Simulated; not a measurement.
A hypothetical structure of Co, relaxed from a generated cell. Space group P6₃/mmc (No. 194), as in hcp cobalt, but this is not that phase: its c axis is shorter than a, and the packing is more open. These are PBE (plane waves to 420 eV, PAW, scalar-relativistic) values and carry that method's errors.

```xyz
2
Lattice="3.4718 0.0000 0.0000 -1.7359 3.0067 0.0000 0.0000 0.0000 2.5007" Properties=species:S:1:pos:R:3 pbc="T T T"
Co     1.7359     1.0022     1.8755
Co     0.0000     2.0044     0.6252
```

| Property | Value |
|---|---|
| Volume per atom | 13.05 Å³ |
| Density | 7.50 g/cm³ |
| Band gap | zero (metallic) |
| Density of states at the Fermi level | about 1.2 states/eV/atom (0.05 eV Fermi–Dirac broadening, 15×15×18 k-mesh) |
| Magnetic moment | net 1.70 μB/atom, ferromagnetic |
| Shortest distances | Co–Co 2.36 Å |
| k-mesh | 15×15×18 |

Spin state reached: ferromagnetic (net 1.70 μB/atom), from parallel starting moments; other spin orders were not run from this start.

The run could not lose the symmetry of its start.
